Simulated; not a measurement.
Data:

K$_{2}$Sn$_{2}$O$_{3}$:
Space group I2₁3 (No. 199); a = b = c = 8.3605 Å, α = β = γ = 90.00°

```
atom  site  symmetry       x       y       z
----  ----  --------  ------  ------  ------
K       8a       .3.  0.2408  0.2408  0.2408
Sn      8a       .3.  0.0050  0.0050  0.0050
O      12b       2..  0.0170  0.5000  0.2500
```
(The calculation used a cell of 14 atoms; values per cell refer to that cell.)

This is the r²SCAN-relaxed structure.

Question: All from the unnamed program at the r²SCAN level (PAW), unless another level is named. Give the electron effective mass.

Answer: 0.48, 0.54, 1.8 mₑ (principal values).

Question: Predict the HSE06 gap on the r²SCAN cell.

Answer: 1.85 eV.

Question: And the weight of the conduction-edge state by species (Voronoi cells)?

Answer: Sn 57 %, O 24 %, K 20 %.

Space group I2_13. The workflow started from a Materials Project entry (that database holds measured and hypothetical structures alike); the Crystallography Open Database copy checked does not list it. COD files the formula under space group No. 166, so this cell is another polymorph or a model. Whether it is the stable phase at ambient conditions was not checked. Symmetry was held in the r²SCAN relaxation; whether a distortion lowers the energy is not shown. Scalar-relativistic: spin–orbit coupling is off unless named, which matters more the heavier the elements.

Potentials: the later of the program's two PAW sets.
